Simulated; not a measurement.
Input file for the program:

Input:
```yaml
crystal:
  lattice:
    - [5.1597441812, -5.4816827755, 0.0]
    - [5.1597441812, 5.4816827755, 0.0]
    - [0.0, 0.0, 7.4721723759]
  atoms:
    - { symbol: K, position: [0.7062497257, 0.2937502743, 0.0205031458] }
    - { symbol: K, position: [0.2937502743, 0.7062497257, 0.5205031458] }
    - { symbol: K, position: [0.8024910668, 0.7463842097, 0.5101497879] }
    - { symbol: K, position: [0.1975089332, 0.2536157903, 0.0101497879] }
    - { symbol: K, position: [0.2536157903, 0.1975089332, 0.5101497879] }
    - { symbol: K, position: [0.7463842097, 0.8024910668, 0.0101497879] }
    - { symbol: Sb, position: [0.7550315798, 0.2449684202, 0.5196870889] }
    - { symbol: Sb, position: [0.2449684202, 0.7550315798, 0.0196870889] }
    - { symbol: S, position: [0.433394683, 0.566605317, 0.170479722] }
    - { symbol: S, position: [0.566605317, 0.433394683, 0.670479722] }
    - { symbol: S, position: [0.0847741684, 0.9152258316, 0.2285469408] }
    - { symbol: S, position: [0.9152258316, 0.0847741684, 0.7285469408] }
    - { symbol: S, position: [0.0450909646, 0.5845078491, 0.8391367634] }
    - { symbol: S, position: [0.9549090354, 0.4154921509, 0.3391367634] }
    - { symbol: S, position: [0.4154921509, 0.9549090354, 0.8391367634] }
    - { symbol: S, position: [0.5845078491, 0.0450909646, 0.3391367634] }
kpoints:
  mp_grid: { grid: [4, 4, 4] }
basis: { xc_grid: 2 }
hamiltonian:
  xc: lda
  pseudopotentials: { kind: paw }
scf:
  occupations: { method: gaussian, width: 0.01 }
relax:
  f_tol: 0.002
  max_steps: 60
  cell: { stress_tol: 0.008 }
output: { eigenvalues: true }
```

Output (shortened):

```
Pseudopotential: K, paw, valence charge 9
Pseudopotential: Sb, paw, valence charge 15
Pseudopotential: S, paw, valence charge 6
Functional definition: SPW92
Crystal: 16 atoms, lattice volume = 422.687 Å³
Basis set: ecut = 420 eV, 8255 PW (Γ), exchange–correlation on 108×108×100 points (8 copies of the dense FFT grid, shifted against one another)
Bands: 82, of which v1, the nominal top of the filled ones, is band 66 counted from 1 (65 counted from 0)
Symmetry: 4 space group operations
Space group: Cmc21 (ITA 36), of the structure as read, at distance tolerance 7.5e-5 Å
k-points: 21 of 64 (time reversal used)
SCF iter   1: F=—  HF=-28619.997175 eV  |F-HF|=—  |Δ(HF+E_count)|=         —  Δρ=6.49e-3  dr2=1.59e-1  ethr=1.77e-3  ⟨swp⟩=7.6  Hψ=8175  notcnv=0  defer=92
preconditioner: auto → Resta (q_TF=auto, 2.247 Å⁻¹)
SCF iter   2: F=—  HF=-28619.955388 eV  |F-HF|=—  |Δ(HF+E_count)|=   4.18e-2  Δρ=3.26e-3  dr2=3.15e-2  ethr=1.21e-4  ⟨swp⟩=3.2  Hψ=2651  notcnv=0  defer=183
SCF iter   3: F=—  HF=-28619.946439 eV  |F-HF|=—  |Δ(HF+E_count)|=   8.95e-3  Δρ=5.74e-4  dr2=1.57e-3  ethr=2.38e-5  ⟨swp⟩=3.0  Hψ=3078  notcnv=0  defer=183
SCF iter   4: F=—  HF=-28619.946246 eV  |F-HF|=—  |Δ(HF+E_count)|=   1.92e-4  Δρ=1.18e-4  dr2=9.60e-5  ethr=1.19e-6  ⟨swp⟩=2.1  Hψ=2155  notcnv=0  defer=183
SCF iter   5: F=—  HF=-28619.946320 eV  |F-HF|=—  |Δ(HF+E_count)|=   7.34e-5  Δρ=3.89e-5  dr2=6.45e-6  ethr=7.27e-8  ⟨swp⟩=3.0  Hψ=2937  notcnv=0  defer=183
SCF iter   6: F=—  HF=-28619.946322 eV  |F-HF|=—  |Δ(HF+E_count)|=   2.13e-6  Δρ=8.88e-6  dr2=5.52e-7  ethr=4.89e-9  ⟨swp⟩=2.8  Hψ=2841  notcnv=0  defer=183
SCF iter   7: F=-28619.946322 eV  HF=-28619.946322 eV  |F-HF|=2.33e-10  |Δ(HF+E_count)|=   3.60e-8  Δρ=2.40e-6  dr2=3.42e-8  ethr=7.58e-11  ⟨swp⟩=16.0  Hψ=9203  notcnv=0
SCF 1 converged in 7 iterations: F = -28619.946322 eV  dr2 = 3.42e-8
relax step   1: F+E_penalty+E_count = -28619.94632183 eV  Δ(F+E_penalty+E_count) = +0.000e0 eV  max|allowed force component| = 6.027e-3 eV/Å  Δτ_max = 0.0000 Å  P = -0.007 GPa  Ω = 422.687 Å³  (7 SCF iters, dr2 threshold 1.00e-7 eV, accepted)
Crystal: 16 atoms, lattice volume = 422.582 Å³
iter 1 solved again at ethr=1.77e-8 eV; its pass at ethr=3.10e-3 eV (dr2=2.34e-5 eV) is discarded
SCF iter   1: F=—  HF=-28619.946292 eV  |F-HF|=—  |Δ(HF+E_count)|=         —  Δρ=7.30e-5  dr2=2.39e-5  ethr=1.77e-8  ⟨swp⟩=3.0  Hψ=6911  notcnv=0
preconditioner: auto → Resta (q_TF=auto, 2.247 Å⁻¹)
SCF iter   2: F=—  HF=-28619.946287 eV  |F-HF|=—  |Δ(HF+E_count)|=   4.80e-6  Δρ=3.30e-5  dr2=4.51e-6  ethr=1.77e-8  ⟨swp⟩=2.5  Hψ=2622  notcnv=0
SCF iter   3: F=—  HF=-28619.946351 eV  |F-HF|=—  |Δ(HF+E_count)|=   6.32e-5  Δρ=7.65e-6  dr2=3.07e-7  ethr=3.41e-9  ⟨swp⟩=2.3  Hψ=2700  notcnv=0
SCF iter   4: F=—  HF=-28619.946351 eV  |F-HF|=—  |Δ(HF+E_count)|=   6.73e-8  Δρ=1.82e-6  dr2=2.70e-8  ethr=2.32e-10  ⟨swp⟩=2.0  Hψ=2224  notcnv=0
SCF iter   5: F=—  HF=-28619.946351 eV  |F-HF|=—  |Δ(HF+E_count)|=   3.87e-9  Δρ=7.09e-7  dr2=2.77e-9  ethr=2.04e-11  ⟨swp⟩=2.2  Hψ=2533  notcnv=0
SCF iter   6: F=-28619.946351 eV  HF=-28619.946351 eV  |F-HF|=1.16e-10  |Δ(HF+E_count)|=  2.04e-10  Δρ=1.65e-7  dr2=2.02e-10  ethr=1.72e-12  ⟨swp⟩=7.0  Hψ=6852  notcnv=0
SCF 2 converged in 6 iterations: F = -28619.946351 eV  dr2 = 2.02e-10
relax step   2: F+E_penalty+E_count = -28619.94635057 eV  Δ(F+E_penalty+E_count) = -2.875e-5 eV  max|allowed force component| = 3.881e-3 eV/Å  Δτ_max = 0.0016 Å  P = -0.001 GPa  Ω = 422.582 Å³  energy of the carried Pulay correction = +1.054e-5 eV  (6 SCF …
Crystal: 16 atoms, lattice volume = 422.560 Å³
iter 1 solved again at ethr=2.37e-9 eV; its pass at ethr=3.10e-3 eV (dr2=3.13e-6 eV) is discarded
SCF iter   1: F=—  HF=-28619.946360 eV  |F-HF|=—  |Δ(HF+E_count)|=         —  Δρ=2.59e-5  dr2=3.27e-6  ethr=2.37e-9  ⟨swp⟩=2.4  Hψ=6582  notcnv=0
preconditioner: auto → Resta (q_TF=auto, 2.247 Å⁻¹)
SCF iter   2: F=—  HF=-28619.946359 eV  |F-HF|=—  |Δ(HF+E_count)|=   1.04e-6  Δρ=1.05e-5  dr2=5.16e-7  ethr=2.37e-9  ⟨swp⟩=2.2  Hψ=2766  notcnv=0
SCF iter   3: F=—  HF=-28619.946359 eV  |F-HF|=—  |Δ(HF+E_count)|=   1.63e-7  Δρ=2.83e-6  dr2=3.77e-8  ethr=3.91e-10  ⟨swp⟩=2.9  Hψ=3062  notcnv=0
SCF iter   4: F=—  HF=-28619.946359 eV  |F-HF|=—  |Δ(HF+E_count)|=   7.02e-9  Δρ=6.83e-7  dr2=3.46e-9  ethr=2.85e-11  ⟨swp⟩=2.0  Hψ=2149  notcnv=0
SCF iter   5: F=-28619.946359 eV  HF=-28619.946359 eV  |F-HF|=2.91e-11  |Δ(HF+E_count)|=  5.78e-10  Δρ=2.28e-7  dr2=2.57e-10  ethr=1.00e-12  ⟨swp⟩=7.0  Hψ=6964  notcnv=0
SCF 3 converged in 5 iterations: F = -28619.946359 eV  dr2 = 2.57e-10
relax step   3: F+E_penalty+E_count = -28619.94635852 eV  Δ(F+E_penalty+E_count) = -7.943e-6 eV  max|allowed force component| = 1.210e-3 eV/Å  Δτ_max = 0.0006 Å  P = +0.000 GPa  Ω = 422.560 Å³  energy of the carried Pulay correction = +1.266e-5 eV  (5 SCF …
Crystal: 16 atoms, lattice volume = 422.560 Å³
iter 1 solved again at ethr=3.27e-7 eV; its pass at ethr=3.10e-3 eV (dr2=4.31e-4 eV) is discarded
SCF iter   1: F=—  HF=-28619.946288 eV  |F-HF|=—  |Δ(HF+E_count)|=         —  Δρ=2.87e-6  dr2=2.91e-8  ethr=3.27e-7  ⟨swp⟩=8.6  Hψ=12710  notcnv=0  defer=1
preconditioner: auto → Resta (q_TF=auto, 2.247 Å⁻¹)
SCF iter   2: F=—  HF=-28619.946350 eV  |F-HF|=—  |Δ(HF+E_count)|=   6.14e-5  Δρ=1.58e-6  dr2=1.14e-8  ethr=2.21e-11  ⟨swp⟩=3.5  Hψ=4618  notcnv=0  defer=1
SCF iter   3: F=—  HF=-28619.946350 eV  |F-HF|=—  |Δ(HF+E_count)|=   2.69e-9  Δρ=1.01e-6  dr2=4.02e-9  ethr=8.61e-12  ⟨swp⟩=1.0  Hψ=1714  notcnv=0  defer=1
SCF iter   4: F=—  HF=-28619.946350 eV  |F-HF|=—  |Δ(HF+E_count)|=   1.18e-9  Δρ=4.79e-7  dr2=7.90e-10  ethr=3.04e-12  ⟨swp⟩=2.4  Hψ=3079  notcnv=0  defer=1
SCF iter   5: F=—  HF=-28619.946350 eV  |F-HF|=—  |Δ(HF+E_count)|=  3.02e-10  Δρ=4.54e-8  dr2=6.40e-12  ethr=1.00e-12  ⟨swp⟩=2.0  Hψ=3065  notcnv=0  defer=1
SCF iter   6: F=-28619.946350 eV  HF=-28619.946350 eV  |F-HF|=3.64e-12  |Δ(HF+E_count)|=    0.00e0  Δρ=1.34e-8  dr2=9.98e-13  ethr=1.00e-12  ⟨swp⟩=8.1  Hψ=8048  notcnv=0
SCF 4 converged in 6 iterations: F = -28619.946350 eV  dr2 = 9.98e-13
relax step   4: F+E_penalty+E_count = -28619.94634985 eV  Δ(F+E_penalty+E_count) = +8.668e-6 eV  max|allowed force component| = 1.208e-3 eV/Å  Δτ_max = 0.0000 Å  P = +0.000 GPa  Ω = 422.560 Å³  stress off target by 2.48e-3 GPa  SCF on the basis re-selected at …
basis re-selected at this cell: Δ(F+E_penalty+E_count) = +8.668e-6 eV, ΔP =  0.000 GPa vs the last step
the relaxation is at rest under the 4 symmetry operations that the run kept from its start: a minimum is not shown …
SCF converged after 6 iterations
Free energy (F): -28619.946350 eV
Harris-Foulkes:  -28619.946350 eV  (|F-HF|=3.64e-12)
Internal energy: -28619.946350 eV  (E = F + TS)
E sigma→0 (E₀):  -28619.946350 eV
Fermi energy:    5.229431 eV
--- Per-component energies (eV) ---
  E_band       = -1075.337572
  E_kinetic    = 2801.964413
  E_local      = -8490.389620  (includes V_loc(G=0)·N_el)
  E_nonlocal   = 1070.553554
  E_hartree    = 3327.820363
  E_xc         = -1846.196571
  E_vxc        = -1881.330434  (∫ρ·V_xc dr)
  E_paw        = -17868.177845  (= ΣΔE_a)
  E_vpaw       = -1231.776225  (= ΣTr[D̂ρ^β])
  E_aug_tail   = -0.000010  (compensation charges beyond the density's cutoff)
  E_ewald      = -7619.408860
  E_core_change = 3.888227  (= ΣΔE_core)
  E_smearing   =  0.000000  (= −TS)
  E_closure    =  0.000000  (closes the sum)
  Σ components = -28619.946350   (vs F -28619.946350, Δ=0.00e0)
  [band-id]    e_kinetic+e_local+e_nonlocal+2·e_hartree+e_vxc+e_vpaw+e_augmentation_tail = -1075.337596   (vs E_band -1075.337572, Δ=-2.45e-5)
--- Forces (eV/Å), atoms counted from 1 ---
  atom   1  K      0.00000000     0.00046203    -0.00010633
  atom   2  K      0.00000000    -0.00046203    -0.00010633
  atom   3  K      0.00037929    -0.00024369    -0.00017440
  atom   4  K     -0.00037929     0.00024369    -0.00017440
  atom   5  K     -0.00037929    -0.00024369    -0.00017440
  atom   6  K      0.00037929     0.00024369    -0.00017440
  atom   7  Sb     0.00000000    -0.00120813     0.00034246
  atom   8  Sb     0.00000000     0.00120813     0.00034246
  atom   9  S      0.00000000    -0.00055664    -0.00057364
  atom  10  S      0.00000000     0.00055664    -0.00057364
  atom  11  S      0.00000000    -0.00040686     0.00066724
  atom  12  S      0.00000000     0.00040686     0.00066724
  atom  13  S      0.00021064     0.00012931     0.00000947
  atom  14  S     -0.00021064    -0.00012931     0.00000947
  atom  15  S     -0.00021064     0.00012931     0.00000947
  atom  16  S      0.00021064    -0.00012931     0.00000947
  max |Σ_I F_I| component: 2.36e-7 eV/Å
--- Stress (GPa, compression-positive) ---
       -0.002204       0.000000       0.000000
        0.000000       0.002479       0.000000
        0.000000       0.000000       0.000501
  P = ⅓ Tr σ = 0.0003 GPa (0.003 kbar)
--- Band table (eV; the first three rows and the last of 21) ---
  k-point 0: bands = ["-24.7128", "-24.7128", "-24.7111", "-24.7111", "-24.7096", "-24.7096", "-24.6543", "-24.6543", "-24.6538", "-24.6537", "-24.1235", "-24.1143", "-24.1005", "-24.0865", "-24.0771", "-24.0713", "-8.8370", "-8.6681", "-8.3268", "-8.2984", …
  k-point 1: bands = ["-24.7128", "-24.7128", "-24.7111", "-24.7111", "-24.7096", "-24.7096", "-24.6543", "-24.6543", "-24.6537", "-24.6536", "-24.1218", "-24.1154", "-24.0971", "-24.0848", "-24.0805", "-24.0739", "-8.8786", "-8.7911", "-8.2989", "-8.2432", …
  k-point 2: bands = ["-24.7128", "-24.7128", "-24.7111", "-24.7111", "-24.7096", "-24.7096", "-24.6543", "-24.6543", "-24.6535", "-24.6535", "-24.1182", "-24.1182", "-24.0888", "-24.0888", "-24.0798", "-24.0798", "-8.8940", "-8.8940", "-8.2170", "-8.2170", …
  k-point 20: bands = ["-24.7128", "-24.7128", "-24.7111", "-24.7111", "-24.7096", "-24.7096", "-24.6540", "-24.6540", "-24.6534", "-24.6534", "-24.1076", "-24.1076", "-24.0902", "-24.0902", "-24.0896", "-24.0896", "-9.0653", "-9.0653", "-8.0231", "-8.0231", …
--- Relaxed structure (3 steps of the walk, 3 accepted, 1 SCFs on fresh bases) ---
  F+E_penalty+E_count = -28619.94634985 eV   max|allowed force component| = 1.208e-3 eV/Å   (the final SCF, on the basis selected at the relaxed cell)
  cell:  # Å, volume = 422.5603 Å³
    - [5.158591198712308, -5.4827936476336525, 1.4394651893115065e-19]
    - [5.158591198712308, 5.4827936476336525, 1.4394651893115075e-19]
    - [2.0845862984512546e-19, 0.0, 7.470086830510702]
  atoms:
    - { symbol: K, position: [0.7060690230637948, 0.29393097693620507, 0.020596950467471654] }
    - { symbol: K, position: [0.29393097693620507, 0.7060690230637948, 0.5205969504674717] }
    - { symbol: K, position: [0.8025388919349438, 0.7463866695600369, 0.5101280437406088] }
    - { symbol: K, position: [0.19746110806505607, 0.2536133304399629, 0.010128043740608775] }
    - { symbol: K, position: [0.2536133304399629, 0.19746110806505607, 0.5101280437406088] }
    - { symbol: K, position: [0.7463866695600369, 0.8025388919349438, 0.010128043740608775] }
    - { symbol: Sb, position: [0.7549645867367301, 0.24503541326326977, 0.5196285026247356] }
    - { symbol: Sb, position: [0.24503541326326977, 0.7549645867367301, 0.019628502624735485] }
    - { symbol: S, position: [0.4334152840962729, 0.5665847159037272, 0.17046723081712226] }
    - { symbol: S, position: [0.5665847159037272, 0.4334152840962729, 0.6704672308171222] }
    - { symbol: S, position: [0.08487630523906825, 0.9151236947609316, 0.22857791035197755] }
    - { symbol: S, position: [0.9151236947609316, 0.08487630523906825, 0.7285779103519776] }
    - { symbol: S, position: [0.04499034214745973, 0.5844562150100732, 0.8391316591787379] }
    - { symbol: S, position: [0.9550096578525402, 0.41554378498992667, 0.3391316591787377] }
    - { symbol: S, position: [0.41554378498992667, 0.9550096578525402, 0.8391316591787379] }
    - { symbol: S, position: [0.5844562150100732, 0.04499034214745973, 0.3391316591787377] }
```

Cost: roughly 4 core-minutes on shared cores.

Space group Cmc2_1. The workflow started from a Materials Project entry (that database holds measured and hypothetical structures alike); the Crystallography Open Database files this formula in space group No. 36, but the cells were not matched. Whether it is the stable phase at ambient conditions was not checked. Symmetry was held in the LDA relaxation; its stability against distortions is not shown here. Spin–orbit coupling is left out wherever it is not named.

Potentials: the later of the program's two PAW sets.

The program is a plane-wave DFT code.
